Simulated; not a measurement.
The relaxed structure here is a generated cell of SiMo2: the first start was made by placing the elements on the sites of a structure type, and the end was not matched to a known phase here, so it may be hypothetical.

A relaxed structure of SiMo2. Calculation: r2SCAN (plane waves to 500 eV, PAW, scalar-relativistic).

```xyz
6
Lattice="5.6422 0.0000 0.0000 0.0000 5.6422 0.0000 0.0000 0.0000 3.3074" Properties=species:S:1:pos:R:3 pbc="T T T"
Si     2.8211     2.8211     1.6537
Si     0.0000     0.0000     0.0000
Mo     4.4732     4.4732     1.6537
Mo     1.6521     3.9901     0.0000
Mo     3.9901     1.6521     0.0000
Mo     1.1690     1.1690     1.6537
```

**Question.** Determine the symmetry and give the standard cell with its independent sites.

**Answer.** Space group P4₂/mnm (No. 136); a = b = 5.6422 Å, c = 3.3074 Å, α = β = γ = 90.00°

| atom | site | symmetry | x | y | z |
|---|---|---|---|---|---|
| Si | 2a | m.mm | 0.0000 | 0.0000 | 0.0000 |
| Mo | 4g | m.2m | 0.2072 | 0.2072 | 0.5000 |

This is the rutile type.

**Question.** Give the shortest distances between elements (the closest pairs, up to four, under 3.6 Å).

**Answer.** Mo–Si 2.34 Å; Mo–Mo 3.31 Å; Si–Si 3.31 Å.

The volume per atom comes out as 17.55 Å³ and the band gap is zero (metallic). The density of states at the Fermi level is about 1.2 states/eV/atom (0.05 eV Fermi–Dirac broadening, 8×8×14 k-mesh).

No spin polarisation in the result.

The run could not lose the symmetry of its start, so the end can be a saddle point.
